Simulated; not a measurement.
Q: Each is relaxed and computed with an electronic-structure code at the LDA level (PAW). Which is the only one with a gap?
(A) HfSi, Pnma (Si on 4c, Hf on 4c)
(B) Si3N4, Fd-3m (Si on 16c, Si on 8b, N on 32e)
(C) SiW, rock salt
(D) YSi2Pt2, I4/mmm (Y on 2a, Si on 4e, Pt on 4d)

A: B, Si3N4, Fd-3m (Si on 16c, Si on 8b, N on 32e). Si3N4: gap 3.36 eV (indirect); SiW: metal; HfSi: metal; YSi2Pt2: metal. Constructed cells (a structure type filled with these elements, in neither database checked): SiW, rock salt. Standing as an ambient phase not checked: HfSi, Pnma (Si on 4c, Hf on 4c); YSi2Pt2, I4/mmm (Y on 2a, Si on 4e, Pt on 4d). Unstable at this level: SiW, rock salt. All cells were relaxed under the symmetry of their starts (and spin orders); stability against distortions was not tested throughout. Rows with no word on spin ran without spin polarisation. Scalar-relativistic: spin–orbit coupling is off unless named, which matters more the heavier the elements.

Potentials: the later of the program's two PAW sets.
